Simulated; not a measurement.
Monolayer W2CO2 (M2XT2 MXene (hcp sites)-type, P-3m1 in the vacuum cell, 5 atoms) is relaxed with the unnamed program at the PBE level (PAW). What in-plane lattice and thickness result?

a = 2.880 Å; 5.25 Å between the outermost nuclei.

Electronic character: metallic. Work function: 6.94 eV. Gap with spin–orbit coupling: about 0.21 eV on the mesh and path. Highest zone-centre frequency: 780 cm⁻¹. Dynamical stability at Γ: no clearly imaginary mode.

The layer was typed in or built on a layer type; whether it exists free-standing was not checked. The PBE relaxation kept the symmetry of its start. The run is not spin-polarised. No Hubbard U is applied. As this level gives no gap, phonon frequencies hold no LO–TO term and depend on the k-mesh and smearing (Fermi–Dirac, 0.1 eV here). Scalar-relativistic: spin–orbit coupling is off unless named, which matters more the heavier the elements.

Potentials: the later of the program's two PAW sets.
